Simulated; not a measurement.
TlBr (space group Cmcm)

```yaml
crystal:
  lattice:
    - [2.17018, -6.07759, 0.00000]
    - [2.17018, 6.07759, 0.00000]
    - [0.00000, 0.00000, 4.86685]
  atoms:
    - { symbol: Tl, position: [0.39054, 0.60946, 0.75000] }
    - { symbol: Tl, position: [0.60946, 0.39054, 0.25000] }
    - { symbol: Br, position: [0.86379, 0.13621, 0.25000] }
    - { symbol: Br, position: [0.13621, 0.86379, 0.75000] }
```

The slice is a (010) plane (indices of the conventional cell) through the point (0.864, 0.136, 0.250) (fractional), spanned by u = [110] and v = [001] in vectors of this cell: u (4.34 Å) and v (4.87 Å, at 90° to u). It covers one period; positions are fractions (u, v).

Computed with PBEsol (plane waves to 420 eV, PAW, scalar-relativistic). k mesh 8×8×7. These are valence fields of a PAW run, semicore shells included where kept as valence: close to a nucleus they are smooth pseudo fields. Spin-orbit coupling is left out, though Tl is heavy. This structure of TlBr comes from the Materials Project and wasn't matched to a measured cell, so whether it has been observed is unchecked; the measured ambient cells at hand have space group No. 221. TlBr was relaxed with its symmetry unable to fall.

Problem. Sketch the electrostatic potential energy of an electron, from the cell's mean on this plane as a map.

Solution. 
```
|xxxxxx.+%@@@@@@@@%+.xxxxx|
|xxxxxx:*%@@@@@@@@%*:xxxxx|
|xxxxx =#%@@@@@@@@%#= xxxx|
|xxxxx:+#%%%%%%%%%%#+:xxxx|
|xxx :+##%########%##+: xx|
| .:=+*###**++++**###*+=:.|
|++**###*+=-:..:-=+*###**+|
|##%%%#*+-.      .-+*#%%%#|
|%%%%##+-   xxxx   -+##%%%|
|@@%%#*=  xxxxxxxx  =*#%%@|
|@@%%#+: xxxxxxxxxx :+#%%@|
|@@%#*=  xxxxxxxxxx  =*#%@|
|@%%#*-  xxxxxxxxxx  -*#%%|
|@%%#*-  xxxxxxxxxx  -*#%%|
|@%%#*-  xxxxxxxxxx  -*#%%|
|@@%#*=  xxxxxxxxxx  =*#%@|
|@@%%#+: xxxxxxxxxx :+#%%@|
|@@%%#*=  xxxxxxxx  =*#%%@|
|%%%%##+-   xxxx   -+##%%%|
|##%%%#*+-.      .-+*#%%%#|
|++**###*+=-:..:-=+*###**+|
| .:=+*###**++++**###*+=:.|
|xxx :+##%########%##+: xx|
|xxxxx:+#%%%%%%%%%%#+:xxxx|
|xxxxx =#%@@@@@@@@%#= xxxx|
|xxxxxx:*%@@@@@@@@%*:xxxxx|
|xxxxxx.+%@@@@@@@@%+.xxxxx|
|xxxxxx +%@@@@@@@@%+ xxxxx|
```
Scale: ten equal steps from -1.00 (start of ' ') to 7.13 (end of '@'), in the order ' .:-=+*#%@'. Values: electrostatic potential energy of an electron, from the cell's mean, in eV. The map has 25 points along u (one character each, u = 0 at the left) and 28 along v (v = 0 in the bottom row). Points within 1 Å of a nucleus are blanked (x), as the pseudised field means little there. Values under -1 eV are set to -1. The zero, the cell's mean, hangs on the PAW cores.
